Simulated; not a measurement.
Y2NTe2:
```
CELL_PARAMETERS angstrom
      3.65470     0.00000     0.00000
     -1.82735     3.16506     0.00000
      0.00000     0.00000    41.00000
ATOMIC_POSITIONS crystal
  Te 0.33333 0.66667 0.41267
  Y  0.66667 0.33333 0.46749
  N  0.00000 0.00000 0.50000
  Y  0.33333 0.66667 0.53251
  Te 0.66667 0.33333 0.58733
```
The layer is periodic in x and y and isolated along z.

Relaxed with PBE.

### Question
All from PBE (plane waves, PAW), unless another level is named. Give the dynamical stability at Γ.

### Answer
no clearly imaginary mode.

### Question
And the highest zone-centre frequency?

### Answer
373 cm⁻¹.

Space group P-3m1 (M2XT2 MXene (fcc sites)-type). The layer was typed in or built on a layer type; whether it exists free-standing was not checked. Symmetry was held in the PBE relaxation. The workflow began spin-polarised and lost its moments. As this level gives no gap, phonon frequencies hold no LO–TO term and depend on the k-mesh and smearing (Fermi–Dirac, 0.1 eV here). Spin–orbit coupling is left out wherever it is not named.

Potentials: the later of the program's two PAW sets.
